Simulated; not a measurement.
ZrTa (L1₀ or tetragonal B2, P4/mmm), PBEsol in a plane-wave PAW code, all energies at zero smearing, with the estimated change up to a 700 eV cutoff added, with one set of potentials and settings (totals compare only within such a set). Cell of 2 atoms (1 Ta, 1 Zr): -13935.648 eV.

```
element             reference phase  E (eV/atom)
-------  --------------------------  -----------
Ta       Im-3m, 1 atoms in the cell   -9807.4091
Zr        Cmmm, 3 atoms in the cell   -4128.6684
```

Formation energy per atom, worked out: (-13935.648 − 1×(-9807.4091) − 1×(-4128.6684))/2 = 0.215 eV/atom (21 kJ per mol of atoms), at 0 K, without zero-point energy or fitted corrections.

The start of the workflow was typed in or built on a structure type; neither database checked (COD, Materials Project) lists it. Its standing as an ambient phase is unchecked. The PBEsol relaxation kept the symmetry of its start. At this level the phase is mechanically unstable. The run is not spin-polarised. Its formation energy is positive at this level, so the cell may be metastable or incomplete. The references are the lowest solids computed at this level, not always the standard phases. Spin–orbit coupling is left out wherever it is not named.

Potentials: the earlier of the program's two PAW sets. The files were generated under PBE; for other functionals the program regenerates the frozen cores, and for LDA and PBEsol the local potential too.
